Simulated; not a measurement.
# Bi2S3: Quadrupolar parameters

The cell is a COD entry, ions relaxed with PBE at fixed cell.

Space group Pnma (No. 62); a = 11.3450, b = 3.9940, c = 11.1930 Å.

| site | Wyckoff | site symmetry | x | y | z |
| --- | --- | --- | --- | --- | --- |
| Bi1 | 4c | .m. | 0.4866 | 0.2500 | 0.3251 |
| Bi5 | 4c | .m. | 0.3388 | 0.7500 | 0.0320 |
| S9 | 4c | .m. | 0.2845 | 0.2500 | 0.1922 |
| S13 | 4c | .m. | 0.5498 | 0.7500 | 0.1292 |
| S17 | 4c | .m. | 0.3780 | 0.7500 | 0.4438 |

One atom of each set is listed.

Method: Kohn–Sham DFT, PBE, plane waves and PAW, scalar-relativistic, 420 eV cutoff, Γ-centred 3×7×3 k-points, Fermi–Dirac smearing 0.02 eV.

V_zz is the principal component of the electric field gradient with the largest magnitude, η = (V_xx − V_yy)/V_zz and C_Q = eQV_zz/h.

²⁰⁹Bi: I = 9/2, Q = -516.0 mb; ³³S: I = 3/2, Q = -69.40 mb. Q values from Pyykkö, Mol. Phys. 116, 1328 (2018).

Problem. What field gradients does the calculation give at each kind of site?

Solution. 

```
site  atoms          first shell  V_zz (10²¹ V/m²)     η  C_Q (MHz)
 Bi1      4   7 S at 2.70–3.38 Å              7.66  0.99      -95.6
 Bi5      4   7 S at 2.63–3.32 Å            -19.52  0.08        244
  S9      4  3 Bi at 2.73–2.75 Å             -2.67  0.34       4.49
 S13      4  5 Bi at 2.63–3.05 Å              4.24  0.94      -7.12
 S17      4  5 Bi at 2.70–3.32 Å             -8.90  0.16       14.9
```

At S9 V_zz stands upright on the plane through its three neighbours (within 1°).

Spin–orbit coupling is left out, which by the program's warning shifts gradients at and beside heavy atoms such as Bi by some per cent, and by up to a factor of two. Where η is near 1 the sign of V_zz means little.

Timing: the run behind this (20 atoms in its input) took 4 min of wall time on 2 threads of Intel Xeon at 2.5 GHz (Skylake/Cascade Lake), with a peak memory of 1.5 GiB. The command was `dft run input.yaml --threads 2 --pin off --max-ram 5120MiB --backend cpu --events-out ev --progress --plain --runs-dir out`. The host was shared, so the time is rough. The program was a development build.
